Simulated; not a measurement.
## Structures of Nb2Sn: which is lowest?

Plane-wave DFT with scalar-relativistic PAW potentials, cutoff 420 eV, Γ-centred meshes chosen by cell and gap, Gaussian smearing with energies taken to zero width. Every cell was relaxed (cell and atoms) in a run of its own, within the symmetry of its start. Functional: PBE.

Relaxed structures (starts from databases or built by putting these elements on another compound's sites):
A. Immm, 3 atoms in the computed cell, a = 2.862 Å, b = 5.137 Å, c = 8.135 Å; sites (symmetry × multiplicity) Nb mm2 × 4, Sn mmm × 2; start: built
B. P-3m1, 3 atoms in the computed cell, a = 3.289 Å, c = 6.614 Å; sites (symmetry × multiplicity) Nb 3m. × 2, Sn -3m. × 1; start: built

**Question.** Rank them by energy. Could pressure change the order?

**Answer.**
```tsv
structure	group	E − E(lowest) (meV/atom)	V (Å³/atom)	gap on mesh (eV)
A	Immm	0.0	19.93	0.00
B	P-3m1	15.2	20.65	0.00
```

A is lowest, 15 meV/atom under B. The lowest is also the densest of these, so pressure wouldn't bring one of the others in at first order. Other structures may lie lower than all of these, and vibrations aren't counted.

Time and hardware: of two timed runs behind this (PBE cell relaxation; inputs of 3 atoms), the shorter took 63 s of wall time and the longer 7.2 min, on one thread of Arm Neoverse V1 (where recorded). Some hosts were shared with other jobs. The program was a development build.
